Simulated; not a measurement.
A sound run on ThCo5 (P6/mmm), volume scaled by 0.9405 (DFT, PBEsol, PAW with the program's default frozen-core files, scalar-relativistic):

```yaml
crystal:
  lattice:
    - [4.8978190573, 0.0, 0.0]
    - [-2.4489095286, 4.2416357267, 0.0]
    - [0.0, 0.0, 3.9205086933]
  atoms:
    - { symbol: Th, position: [0.0, 0.0, 0.0] }
    - { symbol: Co, position: [0.5, 0.0, 0.5], spin: 2.0 }
    - { symbol: Co, position: [0.5, 0.5, 0.5], spin: 2.0 }
    - { symbol: Co, position: [0.0, 0.5, 0.5], spin: 2.0 }
    - { symbol: Co, position: [0.3333333333, 0.6666666667, 0.0], spin: 2.0 }
    - { symbol: Co, position: [0.6666666667, 0.3333333333, 0.0], spin: 2.0 }
magnetization:
  spin_polarized: true
kpoints:
  mp_grid: { grid: [7, 7, 8] }
scf:
  occupations: { method: fermi_dirac, width: 0.08 }
  lower_state_search: "off"
hamiltonian:
  xc: pbesol
  pseudopotentials: { kind: paw }
output:
  forces: true
  stress: true
  eigenvalues: true
  populations: true
  write_density: true
  write_potential: true
  elf: true
  volumetric_format: npy
```

It converged in 21 iterations. Site moments (μB): Th1 -0.16, Co2 1.34, Co3 1.34, Co4 1.34, Co5 1.26, Co6 1.26. Cell moment 5.95 μB. Pressure -0.53 GPa.

The input is then changed, output keys apart:

```diff
+  initial_density: { chi_scale: 0.1 }
+  eigensolver: { kind: davidson }
+basis:
+  precision: f64
```

What does the program do with it?

Self-consistency was reached. Free energy -38521.9452 eV against -38521.9452 eV, cell moment 5.95 μB, pressure -0.53 GPa. The change did no harm here: the energy is that of the sound run to 1 meV per atom.
```
Th: projections on atomic orbitals take those of the free atom [Xe 4f14 5d10] 5f0 6s2 6p6 6d2 7s2, of charge +0.00 (hamiltonian.pseudopotentials.projection_atoms); the dataset's partial waves leave at most 9.8e-5 of an orbital's norm unspanned inside its sphere
Engine: dft
Pseudopotentials: kind: paw
Pseudopotential: Th, paw, valence charge 12, recommended cutoff 420 eV (normal), Th.paw
Pseudopotential: Co, paw, valence charge 17, recommended cutoff 420 eV (normal), Co.paw
Functional definition: PBEsol
  exchange = pbesol_x
  correlation = pbesol_c
Crystal: 6 atoms, lattice volume = 81.448 Å³
Basis set: ecut = 420 eV, 1639 PW (Γ), exchange–correlation on 72×72×54 points (8 copies of the dense FFT grid, shifted against one another)
Bands: 65, of which v1, the nominal top of the filled ones, is band 49 counted from 1 (48 counted from 0)
Symmetry: 24 space group operations
Space group: P6/mmm (ITA 191), of the structure as read, at distance tolerance 4.3e-5 Å
Magnetic group: BNS 191.233 (UNI 1463), of the structure as read, at distance tolerance 4.3e-5 Å
k-points: 40 of 392
Non-local potential: Th, projectors of the file, l = 0: 3, l = 1: 2, l = 2: 2, l = 3: 3
Non-local potential: Co, projectors of the file, l = 0: 3, l = 1: 2, l = 2: 3, l = 3: 1
[...]
       -0.000000      -1.367912       0.000000
        0.000000       0.000000       1.154559
  P = ⅓ Tr σ = -0.5271 GPa (-5.271 kbar)
--- Band table (eV; the first three rows and the last of 80) ---
  k-point 0 ↑: bands = ["-76.9922", "-76.9482", "-76.9482", "-76.8828", "-76.8774", "-40.6546", "-40.5951", "-40.4613", "-40.4613", "-40.4555", "-40.3367", "-40.3367", "-40.2522", "-40.2522", "-40.2439", "-40.2439", "-40.2315", "-40.2005", "-40.2005", "-40.1822", "-20.0440", "1.7006", "1.7006", "2.1819", "10.3950", "13.4458", "14.3310", "14.3310", "14.3928", "14.4996", "14.4996", "14.8097", "14.99 …
  k-point 1 ↑: bands = ["-76.9908", "-76.9481", "-76.9481", "-76.8828", "-76.8788", "-40.6692", "-40.5824", "-40.4594", "-40.4594", "-40.4406", "-40.3515", "-40.3515", "-40.2522", "-40.2522", "-40.2446", "-40.2291", "-40.2291", "-40.2025", "-40.2025", "-40.1822", "-20.0401", "1.7081", "1.7081", "2.0653", "10.6078", "13.4842", "14.2996", "14.2996", "14.4193", "14.5805", "14.5805", "14.5856", "15.03 …
  k-point 2 ↑: bands = ["-76.9873", "-76.9481", "-76.9481", "-76.8827", "-76.8823", "-40.6986", "-40.5468", "-40.4546", "-40.4546", "-40.4108", "-40.3774", "-40.3774", "-40.2813", "-40.2522", "-40.2522", "-40.2074", "-40.2074", "-40.2030", "-40.2030", "-40.1822", "-20.0305", "1.7262", "1.7262", "1.8001", "11.1914", "13.5522", "13.9873", "14.2219", "14.2219", "14.8227", "14.8227", "15.0317", "15.19 …
  k-point 39 ↓: bands = ["-75.3870", "-75.3860", "-75.3674", "-75.3609", "-75.3465", "-39.0275", "-38.9862", "-38.9350", "-38.9081", "-38.8940", "-38.7977", "-38.7946", "-38.7926", "-38.7676", "-38.7654", "-38.7515", "-38.7378", "-38.7141", "-38.7129", "-38.7003", "-20.1087", "1.3682", "1.5180", "1.5651", "13.5041", "13.9669", "14.3704", "14.6786", "15.4129", "15.4855", "16.0141", "16.1792", "16.2 …
--- Löwdin populations: 6 sites ---
  site symbol       q [e]    m [muB]
     0     Th     12.6801    -0.4930
     1     Co     16.6972     1.3530
     2     Co     16.6972     1.3530
     3     Co     16.6972     1.3530
     4     Co     16.6636     1.2732
     5     Co     16.6636     1.2732
  spilling = 0.009289 (of n_electrons = 97.000000)
```

Timing: of two timed runs behind this (inputs of 6 atoms), the shorter took 11 s of wall time and the longer 14 s, on 4 threads of Intel Xeon Platinum 8488C (Sapphire Rapids). Launch command: `dft run input.yaml --threads 4 --pin off --max-ram 10240MiB --backend cpu --events-out ev --progress --plain --runs-dir out`. The hosts were shared with other jobs. The program was a development build.
